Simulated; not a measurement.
ZrIr (rock salt, Fm-3m) at seven volumes, PBEsol in a plane-wave PAW code, scaled uniformly. One row is withheld.

```
V (Å³/atom)  P (GPa)
-----------  -------
17.544         19.58
18.122         12.00
18.701          5.53
19.279          0.00
19.857         -4.72
20.436             ?
21.014        -12.19
```

Question: Fit the shown pressures and predict the withheld one.

Answer: P = (3/2)B₀(x^(7/2) − x^(5/2))[1 + (3/4)(B′ − 4)(x − 1)] with x = (V₀/V)^(2/3). Least squares on the six rows gives V₀ = 19.279 Å³/atom, B₀ = 170 GPa, B′ = 4.24. At V = 20.436, x = 0.9619 and P = -8.76 GPa. The run itself gave -8.75 GPa.

The start of the workflow was typed in or built on a structure type; neither database checked (COD, Materials Project) lists it. COD files the formula under space group No. 221, so this cell is another polymorph or a model. Its standing as an ambient phase is unchecked. The PBEsol relaxation kept the symmetry of its start; of distortions, only those at the zone centre were tested. The run is not spin-polarised. Spin–orbit coupling is left out wherever it is not named.

Potentials: the earlier of the program's two PAW sets. The files were generated under PBE; for other functionals the program regenerates the frozen cores, and for LDA and PBEsol the local potential too.
